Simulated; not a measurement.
What DFT gives for Ca3ZnC

```xyz
5
Lattice="4.5580 0.0000 0.0000 0.0000 4.5580 0.0000 0.0000 0.0000 4.5580" Properties=species:S:1:pos:R:3 pbc="T T T"
C     2.2790    2.2790    2.2790
Zn    0.0000    0.0000    0.0000
Ca    0.0000    2.2790    2.2790
Ca    2.2790    0.0000    2.2790
Ca    2.2790    2.2790    0.0000
```

The numbers come from plane-wave PAW DFT: r2SCAN, no spin polarisation, 500 eV, 8×8×8 Γ-centred k points, fermi-dirac occupations (width 0.0151 eV). Nothing was relaxed.

(1) Describe some of the short contacts.

(2) Are the atoms at rest?

(3) What does the stress say?

(4) Metal or insulator?

(5) What is the formation energy?

Origin: a known structure type with other elements, at an estimated volume, so it need not be a known compound. Caveats: many states at the Fermi level without spin polarisation, so a magnetic state may lie lower; atoms or cell far from equilibrium.

Results:

(1) C–Ca at 2.28 Å: least valence density 0.40 e/Å³ and ELF 0.17 there. Zn–Ca at 3.22 Å: least valence density 0.09 e/Å³ and ELF 0.09 there. Both are smooth PAW fields, read partly inside the augmentation spheres.

(2) The forces vanish by the symmetry of the sites.

(3) The pressure is 21.6 GPa (compression positive), so with the atoms held at these fractions the cell would first expand.

(4) It is a metal, with about 5.9 states/eV a cell as the mean within 0.25 eV of the Fermi level.

(5) 0.48 eV an atom against the elements' usual phases (free molecules for gases, crystals otherwise, with no correction for O₂ or N₂), so at this geometry it isn't bound against them. Relaxing would lower it.

The run behind this (5 atoms in its input) took 46 s of wall time on one thread (processor not recorded). The program was a development build.
